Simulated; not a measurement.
HgF₂ (fluorite)

```
HgF2
1.0
    0.00000     2.72655     2.72655
    2.72655     0.00000     2.72655
    2.72655     2.72655     0.00000
Hg F
1 2
Direct
  0.00000   0.00000   0.00000
  0.75000   0.75000   0.75000
  0.25000   0.25000   0.25000
```

The atoms are displaced by Q × the pattern below (from a DFPT mode at Γ, largest move 1; Q in Å), at fixed cell. It is one choice among 3 degenerate patterns.

```csv
atom,x,y,z
Hg1,0.000,0.000,-0.189
F2,0.000,0.000,1.000
F3,0.000,0.000,1.000
```

These are LDA (plane waves to 420 eV, PAW, scalar-relativistic) values and carry that method's errors. k mesh 10×10×10 (Γ-centred), Fermi-Dirac smearing 0.05 eV. HgF2 was relaxed with its symmetry unable to fall. Spin-orbit coupling is left out, though Hg is heavy.

At one point of the scan the forces (eV/Å) are:

```csv
atom,Fx,Fy,Fz
Hg1,0.000,0.000,0.357
F2,0.000,0.000,-0.178
F3,0.000,0.000,-0.178
```

Problem. Which point is it?
A. Q = 0.030 Å
B. Q = 0.060 Å
C. Q = 0.150 Å
D. Q = 0.180 Å

Solution. B, Q = 0.060 Å

(A displaced cell: forces are minus the slopes of the energy, force constants its curvatures, and phonons follow from these.)
